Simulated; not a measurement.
BW:
```xyz
2
Lattice="0.0000 2.2349 2.2349 2.2349 0.0000 2.2349 2.2349 2.2349 0.0000" Properties=species:S:1:pos:R:3 pbc="T T T"
B      0.0000     0.0000     0.0000
W      2.2349     2.2349     2.2349
```

Relaxed with PBE. Special points in fractions of this cell's reciprocal vectors: Γ (0.000, 0.000, 0.000); X (0.500, 0.000, 0.500); U (0.625, 0.250, 0.625); K (0.375, 0.375, 0.750); L (0.500, 0.500, 0.500); W (0.500, 0.250, 0.750).

List the band energies nearest the Fermi level at these points for DFT-PBE with PAW potentials.

In eV from the Fermi level; about four levels below and three above (degenerate sets whole), none deeper than 8.9 eV; … stands for higher levels left out; points with the same levels are listed once.

```json
[
 {"k": "Γ", "below": "-2.02 -2.02 -2.02 -0.40 -0.40", "above": "…"},
 {"k": "X", "below": "-4.86 -3.89", "above": "0.10 0.10 1.29"},
 {"k": "U", "below": "-5.48 -4.36 -2.94 -0.12", "above": "1.90 3.59 …"},
 {"k": "L", "below": "-8.27 -6.68 -4.78 -4.78", "above": "1.64 1.64 3.34"},
 {"k": "W", "below": "-8.47 -4.65 -4.65 -4.43", "above": "2.11 2.11 2.69"}
]
```

Space group Fm-3m (rock salt). The start of the workflow was typed in or built on a structure type; neither database checked (COD, Materials Project) lists it. COD files the formula under space group No. 141. Its standing as an ambient phase is unchecked. The PBE relaxation kept the symmetry of its start; whether a distortion lowers the energy is not shown. The run is not spin-polarised. The volume moved by -18 % from the start of the relaxation. Scalar-relativistic: spin–orbit coupling is off unless named, which matters more the heavier the elements.

Potentials: the earlier of the program's two PAW sets.
